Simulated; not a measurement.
A run. Input:

Input:
```yaml
crystal:
  lattice:
    - [9.0325707924, 0.0, 0.0]
    - [-4.5162853962, 7.8224357677, 0.0]
    - [0.0, 0.0, 6.9378460405]
  atoms:
    - { symbol: La, position: [0.6666666667, 0.3333333333, 0.0] }
    - { symbol: La, position: [0.3333333333, 0.6666666667, 0.0] }
    - { symbol: La, position: [0.3333333333, 0.6666666667, 0.5] }
    - { symbol: La, position: [0.6666666667, 0.3333333333, 0.5] }
    - { symbol: La, position: [0.7515304756, 0.7515304756, 0.75] }
    - { symbol: La, position: [0.2484695244, 0.2484695244, 0.25] }
    - { symbol: La, position: [0.0, 0.7515304756, 0.25] }
    - { symbol: La, position: [0.0, 0.2484695244, 0.75] }
    - { symbol: La, position: [0.2484695244, 0.0, 0.75] }
    - { symbol: La, position: [0.7515304756, 0.0, 0.25] }
    - { symbol: Ge, position: [0.3921741827, 0.3921741827, 0.75] }
    - { symbol: Ge, position: [0.6078258173, 0.6078258173, 0.25] }
    - { symbol: Ge, position: [0.0, 0.3921741827, 0.25] }
    - { symbol: Ge, position: [0.0, 0.6078258173, 0.75] }
    - { symbol: Ge, position: [0.6078258173, 0.0, 0.75] }
    - { symbol: Ge, position: [0.3921741827, 0.0, 0.25] }
kpoints:
  mp_grid: { grid: [6, 6, 6] }
basis: { xc_grid: 2 }
hamiltonian:
  xc: pbe
  pseudopotentials: { kind: paw }
scf:
  occupations: { method: gaussian, width: 0.05 }
relax:
  f_tol: 0.01
  max_steps: 60
  cell: { stress_tol: 0.008 }
output: { eigenvalues: true }
```

Output (shortened):

```
Pseudopotential: La, paw, valence charge 11
Pseudopotential: Ge, paw, valence charge 14
Functional definition: PBE
Crystal: 16 atoms, lattice volume = 490.205 Å³
Basis set: ecut = 420 eV, 9563 PW (Γ), exchange–correlation on 128×128×96 points (8 copies of the dense FFT grid, shifted against one another)
Bands: 117, of which v1, the nominal top of the filled ones, is band 97 counted from 1 (96 counted from 0)
Symmetry: 24 space group operations
Space group: P63/mcm (ITA 193), of the structure as read, at distance tolerance 7.9e-5 Å
k-points: 28 of 216
SCF 1 converged in 8 iterations: F = -88282.001490 eV  dr2 = 4.51e-8
relax step   1: F+E_penalty+E_count = -88282.00148982 eV  Δ(F+E_penalty+E_count) = +0.000e0 eV  max|allowed force component| = 1.848e-2 eV/Å  Δτ_max = 0.0000 Å  P = -0.024 GPa  Ω = 490.205 Å³  (8 SCF iters, dr2 threshold 1.00e-7 eV, accepted)
Crystal: 16 atoms, lattice volume = 489.447 Å³
Basis set: ecut = 420 eV, 9539 PW (Γ), exchange–correlation on 128×128×96 points (8 copies of the dense FFT grid, shifted against one another)
SCF 2 converged in 7 iterations: F = -88282.001828 eV  dr2 = 1.06e-8
relax step   2: F+E_penalty+E_count = -88282.00182810 eV  Δ(F+E_penalty+E_count) = -3.383e-4 eV  max|allowed force component| = 9.408e-3 eV/Å  Δτ_max = 0.0061 Å  P = +0.034 GPa  Ω = 489.447 Å³  energy of the carried Pulay correction = +4.530e-5 eV  (7 SCF …
Crystal: 16 atoms, lattice volume = 489.851 Å³
SCF 3 converged in 7 iterations: F = -88282.001937 eV  dr2 = 1.56e-9
relax step   3: F+E_penalty+E_count = -88282.00193725 eV  Δ(F+E_penalty+E_count) = -1.092e-4 eV  max|allowed force component| = 2.118e-3 eV/Å  Δτ_max = 0.0022 Å  P = -0.003 GPa  Ω = 489.851 Å³  energy of the carried Pulay correction = +2.118e-5 eV  (7 SCF …
Crystal: 16 atoms, lattice volume = 489.704 Å³
SCF 4 converged in 8 iterations: F = -88282.001968 eV  dr2 = 8.06e-11
relax step   4: F+E_penalty+E_count = -88282.00196824 eV  Δ(F+E_penalty+E_count) = -3.099e-5 eV  max|allowed force component| = 2.260e-3 eV/Å  Δτ_max = 0.0019 Å  P = +0.012 GPa  Ω = 489.704 Å³  energy of the carried Pulay correction = +2.995e-5 eV  (8 SCF …
Crystal: 16 atoms, lattice volume = 489.792 Å³
Basis set: ecut = 420 eV, 9575 PW (Γ), exchange–correlation on 128×128×96 points (8 copies of the dense FFT grid, shifted against one another)
SCF 5 converged in 6 iterations: F = -88282.001971 eV  dr2 = 3.26e-10
relax step   5: F+E_penalty+E_count = -88282.00197113 eV  Δ(F+E_penalty+E_count) = -2.891e-6 eV  max|allowed force component| = 1.410e-5 eV/Å  Δτ_max = 0.0004 Å  P =  0.000 GPa  Ω = 489.792 Å³  energy of the carried Pulay correction = +2.467e-5 eV  (6 SCF …
Crystal: 16 atoms, lattice volume = 489.792 Å³
SCF 6 converged in 6 iterations: F = -88282.001945 eV  dr2 = 1.56e-12
relax step   6: F+E_penalty+E_count = -88282.00194487 eV  Δ(F+E_penalty+E_count) = +2.626e-5 eV  max|allowed force component| = 9.504e-6 eV/Å  Δτ_max = 0.0000 Å  P = +0.000 GPa  Ω = 489.792 Å³  stress off target by 1.06e-4 GPa  SCF on the basis re-selected at …
SCF converged after 6 iterations
Stability not checked: this state was not tested for a lower state beside it, because too few of the mixer's solves of this state at the end of the SCF gave a …
Free energy (F): -88282.001945 eV
Harris-Foulkes:  -88282.001945 eV  (|F-HF|=1.46e-11)
Internal energy: -88281.976177 eV  (E = F + TS)
E sigma→0 (E₀):  -88281.989061 eV
Entropy (-TS):   -0.025768 eV (-1.611 meV/atom)
Fermi energy:    10.674090 eV
--- Per-component energies (eV) ---
  E_band       = -1129.212033
  E_kinetic    = 2584.297951
  E_local      = -18820.452331  (includes V_loc(G=0)·N_el)
  E_nonlocal   = 3459.614963
  E_hartree    = 8007.468405
  E_xc         = -1844.775153
  E_vxc        = -1860.363131  (∫ρ·V_xc dr)
  E_paw        = -66279.656509  (= ΣΔE_a)
  E_vpaw       = -2507.248159  (= ΣTr[D̂ρ^β])
  E_aug_tail   = 0.001888  (compensation charges beyond the density's cutoff)
  E_ewald      = -15388.475391
  E_smearing   = -0.025768  (= −TS)
  E_closure    = 0.000000  (closes the sum)
  Σ components = -88282.001945   (vs F -88282.001945, Δ=0.00e0)
--- Forces (eV/Å), atoms counted from 1 ---
  atom   1  La     0.00000000     0.00000000     0.00000000
  atom   2  La     0.00000000     0.00000000     0.00000000
  atom   3  La     0.00000000     0.00000000     0.00000000
  atom   4  La     0.00000000     0.00000000     0.00000000
  atom   5  La     0.00000022     0.00000039     0.00000000
  atom   6  La    -0.00000022    -0.00000039     0.00000000
  atom   7  La    -0.00000022     0.00000039     0.00000000
  atom   8  La     0.00000022    -0.00000039     0.00000000
  atom   9  La    -0.00000045     0.00000000     0.00000000
  atom  10  La     0.00000045     0.00000000     0.00000000
  atom  11  Ge     0.00000475     0.00000823     0.00000000
  atom  12  Ge    -0.00000475    -0.00000823     0.00000000
  atom  13  Ge    -0.00000475     0.00000823     0.00000000
  atom  14  Ge     0.00000475    -0.00000823     0.00000000
  atom  15  Ge    -0.00000950     0.00000000     0.00000000
  atom  16  Ge     0.00000950     0.00000000     0.00000000
  max |Σ_I F_I| component: 9.11e-18 eV/Å
--- Stress (GPa, compression-positive) ---
        0.000066       0.000000       0.000000
        0.000000       0.000066       0.000000
        0.000000       0.000000      -0.000106
  P = ⅓ Tr σ = 0.0000 GPa (0.000 kbar)
--- Band table (eV; the first three rows and the last of 28) ---
  k-point 0: bands = ["-22.1941", "-22.1268", "-22.1248", "-22.1248", "-22.1048", "-22.1048", "-22.0751", "-22.0504", "-21.9204", "-21.9192", "-12.8299", "-12.8299", "-12.8296", "-12.8296", "-12.8288", "-12.8275", "-12.8196", "-12.8196", "-12.8193", …
  k-point 1: bands = ["-22.1887", "-22.1306", "-22.1235", "-22.1235", "-22.1061", "-22.1061", "-22.0650", "-22.0429", "-21.9300", "-21.9299", "-12.8299", "-12.8299", "-12.8297", "-12.8297", "-12.8287", "-12.8277", "-12.8193", "-12.8193", "-12.8191", …
  k-point 2: bands = ["-22.1748", "-22.1415", "-22.1198", "-22.1198", "-22.1098", "-22.1098", "-22.0370", "-22.0213", "-21.9590", "-21.9559", "-12.8300", "-12.8300", "-12.8299", "-12.8299", "-12.8287", "-12.8281", "-12.8186", "-12.8186", "-12.8184", …
  k-point 27: bands = ["-22.1470", "-22.1470", "-22.1214", "-22.1214", "-22.1214", "-22.1214", "-21.9926", "-21.9926", "-21.9926", "-21.9926", "-12.8297", "-12.8297", "-12.8297", "-12.8297", "-12.8291", "-12.8291", "-12.8179", "-12.8179", "-12.8177", …
--- Relaxed structure (5 steps of the walk, 5 accepted, 1 SCFs on fresh bases) ---
  F+E_penalty+E_count = -88282.00194487 eV   max|allowed force component| = 9.504e-6 eV/Å   (the final SCF, on the basis selected at the relaxed cell)
  cell:  # Å, volume = 489.7924 Å³
    - [9.036264130691505, 0.0, 0.0]
    - [-4.518132065345752, 7.825634292484949, 0.0]
    - [0.0, 0.0, 6.9263360311969535]
  atoms:
    - { symbol: La, position: [0.6666666666666667, 0.33333333333333337, 0.0] }
    - { symbol: La, position: [0.33333333333333337, 0.6666666666666669, 0.0] }
    - { symbol: La, position: [0.33333333333333337, 0.6666666666666669, 0.5000000000000001] }
    - { symbol: La, position: [0.6666666666666667, 0.33333333333333337, 0.5000000000000001] }
    - { symbol: La, position: [0.751821330204929, 0.751821330204929, 0.7500000000000002] }
    - { symbol: La, position: [0.24817866979507106, 0.2481786697950711, 0.25000000000000006] }
    - { symbol: La, position: [0.0, 0.751821330204929, 0.25000000000000006] }
    - { symbol: La, position: [5.551115123125783e-17, 0.2481786697950711, 0.7500000000000002] }
    - { symbol: La, position: [0.248178669795071, 0.0, 0.7500000000000002] }
    - { symbol: La, position: [0.751821330204929, 0.0, 0.25000000000000006] }
    - { symbol: Ge, position: [0.39179416016230595, 0.39179416016230595, 0.7500000000000002] }
    - { symbol: Ge, position: [0.6082058398376942, 0.6082058398376942, 0.25000000000000006] }
    - { symbol: Ge, position: [2.7755575615628914e-17, 0.39179416016230595, 0.25000000000000006] }
    - { symbol: Ge, position: [5.551115123125783e-17, 0.6082058398376942, 0.7500000000000002] }
    - { symbol: Ge, position: [0.608205839837694, 0.0, 0.7500000000000002] }
    - { symbol: Ge, position: [0.3917941601623059, 0.0, 0.25000000000000006] }
```

Cost: very roughly 13 core-minutes on shared cores.

Space group P6_3/mcm. The first step of the workflow began from a Materials Project structure, measured or hypothetical; the Crystallography Open Database copy checked does not list it. Whether it is the stable phase at ambient conditions was not checked. The PBE relaxation kept the symmetry of its start; whether a distortion lowers the energy is not shown. Spin–orbit coupling is left out wherever it is not named.

Potentials: the later of the program's two PAW sets.

The program is a plane-wave DFT code.
